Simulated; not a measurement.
Bi$_{2}$O$_{2}$S:
```xyz
10
Lattice="3.7942 0.0000 0.0000 0.0000 8.1320 0.0000 0.0000 0.0000 37.0000" Properties=species:S:1:pos:R:3 pbc="T T F"
O      2.8457     7.1017    18.4579
O      2.8457     3.1652    18.4853
O      0.9486     1.0303    18.5421
O      0.9486     4.9668    18.5147
Bi     0.9486     7.6061    20.0437
Bi     0.9486     2.9480    19.5977
Bi     2.8457     0.5260    16.9563
Bi     2.8457     5.1840    17.4023
S      2.8457     0.8958    21.2412
S      0.9486     7.2363    15.7588
```
Free-standing layer in the xy plane with vacuum along z and no interaction between images.

Relaxed with r²SCAN+D4. Special points in fractions of this cell's reciprocal vectors: Γ (0.000, 0.000, 0.000); X (0.500, 0.000, 0.000); S (0.500, 0.500, 0.000); Y (0.000, 0.500, 0.000).

### Question
List the band energies nearest the valence-band maximum at these points for r²SCAN+D4 with spin–orbit coupling in a plane-wave PAW code.

### Answer
In eV from the valence-band maximum; about four levels below and three above (degenerate sets whole), none deeper than 8.9 eV; points with the same levels are listed once.

```tsv
k	below	above
Γ	-0.11 -0.11 0.00 0.00	2.11 2.11 2.41 2.41
X	-0.45 -0.45 -0.45 -0.45	2.96 2.96 2.96 2.96
S	-0.40 -0.40 -0.40 -0.40	3.05 3.05 3.05 3.05
Y	-0.22 -0.22 -0.04 -0.04	2.58 2.58 2.73 2.73
```

Space group P2_1/m (Bi2O2Se zipper-type). The layer was typed in or built on a layer type; whether it exists free-standing was not checked. The cell was relaxed with r²SCAN+D4 under the symmetry of its start; whether a distortion lowers the energy is not shown.

Potentials: the later of the program's two PAW sets.
